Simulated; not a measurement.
Given:

TiPt₃ (Cu3Au type, Pm-3m), a = 3.948 Å, b = 3.948 Å, c = 3.948 Å, α = 90.00°, β = 90.00°, γ = 90.00°.

This is the PBE-relaxed structure.

### Question
All from plane-wave PAW PBE, unless another level is named. Predict the density of states at the Fermi level.

### Answer
0.22 states/eV per atom (mean over ±0.08 eV).

### Question
Next, the formation energy from the elements (no fitted shifts)?

### Answer
-0.86 eV/atom.

The cell was relaxed with PBE under the symmetry of its start. No spin polarisation was allowed. The references are the lowest solids computed at this level, not always the standard phases. Spin–orbit coupling is left out wherever it is not named.

Potentials: the later of the program's two PAW sets.
